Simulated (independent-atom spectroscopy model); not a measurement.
Model calculation of the angle-resolved photoelectron peak ratio of a uniform film on a substrate, with effective attenuation lengths from TPP-2M inelastic mean free paths (nominal band gaps) corrected for elastic scattering by the single-scattering albedo, Dirac-Hartree-Slater cross sections, magic-angle geometry in the dipole approximation. Angles are from the surface normal. Film WO₃ (7.01 g/cm³) on GaAs (5.32 g/cm³), photon energy 9251.7 eV, peaks W 3p3/2 (film) and As 2s (substrate).

Attenuation lengths: 7.80 nm for the film peak in the film, 8.53 nm for the substrate peak in the film and 11.0 nm in the substrate.

Task: The model is R = R∞·[1 − exp(−d/(L_f cos θ))]/exp(−d/(L_s cos θ)), with L_f and L_s the lengths of the film and substrate peaks in the film, and R∞ = 1.950 the ratio of the two bulk signals. How thick is the film?

```
emission angle (°)  film/substrate ratio
                 0                 0.527
                10                 0.536
                20                 0.565
                30                 0.619
                40                 0.711
                45                 0.779
                50                 0.870
                55                 0.995
```

Result: d = 1.9 nm. At normal emission 1 − exp(−d/L_f) = 0.216 and exp(−d/L_s) = 0.800, which gives R ≈ 0.527.
